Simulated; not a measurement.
## How far is this Al4Ni3Pd from the hull?

These are results of DFT PBE, scalar-relativistic, plane waves, PAW, not measurements. All cells share a 420 eV cutoff and Γ-centred k meshes spaced at most about 0.3 Å⁻¹ (about 0.25 or finer for metals, 2π included). No spin polarisation.

The zero of energy is the elements' standard structures at the same level; no fitted shifts are applied.

Temperature and zero-point effects are left out. A magnetic state wasn't ruled out in cells without spin, among them Al4Ni3Pd Im-3m.

The competitors are the elements and 17 reference phases of this chemical system (from databases or known types, among them Al21Pd8, Al2Ni3, Al2Pd, Al3Ni, Al3Ni2, Al3Ni5, Al3Pd, Al3Pd2), relaxed at the same level; other known phases may be missing.

The candidate was reached from: Ni/Pd ordered on a cell of AlNi.

```
CELL_PARAMETERS angstrom
-2.94685 2.94685 2.94685
2.94685 -2.94685 2.94685
2.94685 2.94685 -2.94685
ATOMIC_POSITIONS crystal
Al 0.50000 0.00000 0.00000
Al 0.00000 0.00000 0.50000
Al 0.50000 0.50000 0.50000
Al 0.00000 0.50000 0.00000
Ni 0.00000 0.50000 0.50000
Ni 0.50000 0.50000 0.00000
Ni 0.50000 0.00000 0.50000
Pd 0.00000 0.00000 0.00000
```

**Question.** Into what would it decompose?

**Answer.** Its formation energy is -0.673 eV/atom. The lowest competing mixture at this composition is this:

| phase | space group | source | share of atoms | ΔE_f (eV/atom) |
| --- | --- | --- | --- | --- |
| AlNi | P4/mmm (No. 123) | Materials Project | 0.7500 | -0.653 |
| AlPd | P2_13 (No. 198) | Materials Project | 0.2500 | -0.901 |

The mixture lies at -0.715 eV/atom, and the candidate lies 42 meV/atom above it. The candidate matches no cell in the subsets of the Crystallography Open Database and the Materials Project at hand. Such a margin is small enough for a metastable phase. Checks: no imaginary mode on a 2×2×2 q mesh.
